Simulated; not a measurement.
CoH4Cl2O2 in space group C2/m (No. 12; Co on 2a, H on 8j, Cl on 4i, O on 4g), r²SCAN+D4 in a plane-wave PAW code, all energies at zero smearing, with the estimated change up to a 700 eV cutoff added, with one set of potentials and settings (totals compare only within such a set). Cell of 9 atoms (1 Co, 4 H, 2 Cl, 2 O): -8504.187 eV.

```csv
element,reference phase,E (eV/atom)
Co,"Fm-3m, 1 atoms in the cell, spin-polarised",-5131.7051
H,"Cmce, 4 atoms in the cell",-15.9523
Cl,"Cmce, 4 atoms in the cell",-1083.6978
O,"C2/m, 4 atoms in the cell, spin-polarised",-566.0549
```

Formation energy per atom, worked out: (-8504.187 − 1×(-5131.7051) − 4×(-15.9523) − 2×(-1083.6978) − 2×(-566.0549))/9 = -1.019 eV/atom (-98 kJ per mol of atoms), at 0 K, without zero-point energy or fitted corrections.

The first step of the workflow began from a Materials Project structure, measured or hypothetical; the Crystallography Open Database files this formula in space group No. 12, but the cells were not matched. Its standing as an ambient phase is unchecked. The cell was relaxed with r²SCAN+D4 under the symmetry of its start; whether a distortion lowers the energy is not shown. Spin order of the final state: ferromagnetic, the only order run, not a proven ground state. The cell computed holds one magnetic atom, so no antiferromagnetic order was within reach. Other orbital occupations within this spin state were not tried. No Hubbard U is applied. The references are the lowest solids computed at this level, not always the standard phases (solids in place of the gases).

Potentials: the later of the program's two PAW sets.
